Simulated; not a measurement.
YOF:
```cif
data_F2O2Y2
_chemical_formula_sum 'Y2 O2 F2'
_space_group_name_H-M_alt 'P4/nmm :1'
_space_group_IT_number 129
_space_group_name_Hall 'P 4ab 2ab -1ab'
_cell_length_a 3.77060
_cell_length_b 3.77060
_cell_length_c 5.35491
_cell_angle_alpha 90.000
_cell_angle_beta 90.000
_cell_angle_gamma 90.000
loop_
_space_group_symop_operation_xyz
  'x, y, z'
  '-y+1/2, x+1/2, z'
  '-x, -y, z'
  'y+1/2, -x+1/2, z'
  'x+1/2, -y+1/2, -z'
  '-y, -x, -z'
  '-x+1/2, y+1/2, -z'
  'y, x, -z'
  '-x+1/2, -y+1/2, -z'
  'y, -x, -z'
  'x+1/2, y+1/2, -z'
  '-y, x, -z'
  '-x, y, z'
  'y+1/2, x+1/2, z'
  'x, -y, z'
  '-y+1/2, -x+1/2, z'
loop_
_atom_site_label
_atom_site_type_symbol
_atom_site_symmetry_multiplicity
_atom_site_Wyckoff_symbol
_atom_site_fract_x
_atom_site_fract_y
_atom_site_fract_z
_atom_site_occupancy
Y1 Y 2 c 0.00000 0.50000 0.28682 1
O1 O 2 b 0.50000 0.50000 0.50000 1
F1 F 2 a 0.00000 0.00000 0.00000 1
```

Relaxed with LDA.

Decompose the optical modes at the zone centre into irreducible representations, and say which are infrared and Raman allowed.

Point group 4/mmm: Γ_opt = A1g + 2A2u + 2B1g + 3Eg + 2Eu. Infrared: A2u, Eu. Raman: A1g, B1g, Eg.

Assign frequencies (DFPT, LDA in a plane-wave PAW code; without the LO–TO term).

Eu 152, Eg 167, B1g 182, A2u 280, A1g 297, Eg 310, Eu 381, B1g 435, Eg 552, A2u 556 cm⁻¹.

Subscripts of B labels follow the axes of the standard setting.

The first step of the workflow began from a Materials Project structure, measured or hypothetical; the Crystallography Open Database copy checked does not list it. COD files the formula under space group No. 166, so this cell is another polymorph or a model. Whether it is the stable phase at ambient conditions was not checked. The LDA relaxation kept the symmetry of its start; phonons on a q-mesh show no instability. The run is not spin-polarised.

Potentials: the later of the program's two PAW sets.
